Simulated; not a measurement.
The elements of this relaxed trial crystal are hidden behind letters.

```
lattice vectors (Å)
   5.2280    0.0000    0.0000
   0.0000    5.2280    0.0000
   0.0000    0.0000    5.2280
fractional positions
X 0.0000 0.0000 0.0000
Z 0.0000 0.0000 0.5000
Z 0.0000 0.5000 0.0000
Z 0.5000 0.0000 0.0000
```

Method: DFT PBE, scalar-relativistic, plane waves, PAW. The final run on the 4-atom cell used 420 eV, a Γ-centred 8×8×8 mesh, 0.10 eV smearing and collinear spin.

* Space group: Pm-3m (No. 221)
* Conventional cell: a = 5.228 Å
* Volume per atom: 35.72 Å³
* Density: 3.90 g/cm³
* Formation energy: −0.18 eV/atom
* Gap on the 8×8×8 mesh of the 4-atom cell: 0 eV (a metal)
* Net moment per atom: 0.75 μB

Energies are uncorrected and count from the elements' standard states at the same level.

Question: X is a d-block element of period 5 and Z is a p-block element of period 4. Which elements are they?

Answer: X = Mo, Z = Br, so the formula is MoBr3, here in the ReO3 type. Density times volume gives a mean mass of 3.90 × 35.72/1.6605 = 83.9 u per atom, and this set has 83.9 u. Around Mo lie 6 Br at 2.61 Å; Br has 2 Mo at 2.61 Å. Other sets within the hints have nearly the same mass, so mass alone doesn't settle it; this one was computed.

Another magnetic order may lie lower. A structure relaxed within its symmetry needn't be a true minimum. Another cell of the same search, in P1, lies 0.42 eV/atom lower, so this cell isn't the stable form at this level.

Time and hardware: of two of the runs behind this (PBE cell relaxation; inputs of 4 atoms), the shorter needed 4.9 s of wall time and the longer 10 s, on one thread of AMD EPYC 9R45 (Zen 5). Launch command: `dft run input.yaml --threads 1 --pin off --max-ram 2560MiB --backend cpu --events-out ev --progress --plain --runs-dir out`. The hosts were shared with other jobs. The program was a development build.
